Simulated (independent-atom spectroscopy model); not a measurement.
# GdCoSi: calculated X-ray and electron spectroscopy data

Density 7.641 g/cm³ (from a DFT-relaxed cell); formula mass 244 g/mol; mass fractions Gd 64.4 %, Co 24.1 %, Si 11.5 %.

**Electron mean free paths.** Computed with TPP-2M (inelastic) and free-atom Dirac partial waves (elastic, transport); the effective attenuation length for overlayers is L = λ(1 − 0.738 ω) with albedo ω = λ/(λ + λ_tr). The TPP-2M gap parameter is set to 0, which shortens the paths if the solid is an insulator. Both formulas are extrapolated above 2 keV.

TPP-2M valence count per formula unit: 22; free-electron plasmon energy 23.9 eV.

```
energy (eV)  inelastic λ (nm)  elastic (nm)  transport (nm)  albedo  attenuation length (nm)
        116             0.491         0.262           0.976   0.334                    0.370
        300             0.762         0.429            1.57   0.328                    0.578
        380             0.883         0.487            1.89   0.318                    0.676
        700              1.34         0.675            3.22   0.294                     1.05
       1200              2.00         0.912            5.91   0.253                     1.63
       2000              2.97          1.23            11.2   0.210                     2.51
       5000              6.24          2.16            39.8   0.136                     5.61
       8000              9.23          2.96            80.2   0.103                     8.53
```

**X-ray fluorescence.** Calculated with the Sherman equation for a thick sample under monochromatic light: primary fluorescence only, ideal detector. Only a fixed set of main lines is modelled (Kα, Kβ; from Sc Lℓ, Lη, Lα, Lβ1-4,6,15, Lγ1-3; from Gd Mα and Mβ, which are rough), and Siegbahn partners within 80 eV are merged at their weighted mean. Lines under 1 keV or 0.3 % are left out.

Conditions: 12 keV photons, incidence 60°, take-off 40° from the surface.

```csv
energy (keV),assignment,relative intensity,depth (μm)
1.185,"Gd Mα1,2",0.30,0.29
5.362,Gd Lℓ,2.0,2.4
6.050,Gd Lη,0.97,2.9
6.054,"Gd Lα1,2",60.6,2.9
6.687,Gd Lβ4,7.1,3.5
6.713,Gd Lβ1,42.6,3.5
6.832,Gd Lβ3,10.4,3.6
6.867,Gd Lβ6,0.71,3.6
6.925,"Co Kα1,2",100.0,3.6
7.102,"Gd Lβ2,15",13.1,3.8
7.649,"Co Kβ1,3",9.3,2.5
7.790,Gd Lγ1,4.5,2.1
8.098,"Gd Lγ2,3",2.3,1.9
```

The depth is the 1/e sampling depth of each line in this geometry.

**Photon attenuation.** Computed as the mass-weighted sum of elemental attenuation coefficients from the Elam tables.

```tsv
hν (keV)	μ/ρ (cm²/g)	half-value layer (mm)	photo (%)	coherent (%)	incoherent (%)
5	300.6	0.00302	98.4	1.6	0.0
17.48	50.65	0.0179	97.0	2.8	0.2
22.2	26.67	0.0340	95.6	4.0	0.4
27.4	15.14	0.0599	94.0	5.3	0.7
59.54	8.079	0.112	95.5	3.0	1.5
140	0.9124	0.994	81.8	6.2	12.0
140.5	0.9046	1.00	81.7	6.2	12.1
150	0.7736	1.17	79.6	6.5	13.9
300	0.1940	4.68	46.9	7.2	45.9
511	0.1013	8.95	22.7	4.9	72.3
```
